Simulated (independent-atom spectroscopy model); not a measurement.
Simulated without chemical shifts from Dirac-Slater cross sections, dipole angular factors and TPP-2M paths; analyser transmission is flat. The TPP-2M gap parameter is 1.4 eV. Listed are full shells bound by more than 14 eV, with kinetic energy above 150 eV and area above 1 % of the strongest (a doublet is listed only if both partners pass the cuts on binding and kinetic energy, and then whole if its stronger partner passes 1 %); Auger lines and the 2s levels of N, O and F are left out, and shallow levels are bands in real solids. Conditions: photon energy 1253.6 eV, 54.7° between source and analyser; density 5.32 g/cm³.

Task: Every element of the compound shows at least one peak. Which elements are present, and in what ratio?

```
binding energy (eV)  relative intensity
               18.7                53.3
               41.7                86.8
              100.0                82.1
              103.5                42.4
              141.2               100.0
              146.2                51.5
              159.5                39.1
              204.7                44.2
```

In this model the signal per atom, relative to the largest, is 0.821 for the peak at 100.0, 1.00 for the peak at 141.2.

Result: GaAs. Assignments: 18.7 Ga 3d, 41.7 As 3d, 100.0 Ga 3p3/2, 103.5 Ga 3p1/2, 141.2 As 3p3/2, 146.2 As 3p1/2, 159.5 Ga 3s, 204.7 As 3s. Intensity over signal per atom gives Ga 82.1/0.821 ≈ 100, As 100.0/1.00 ≈ 100, in the ratio 1 : 1.
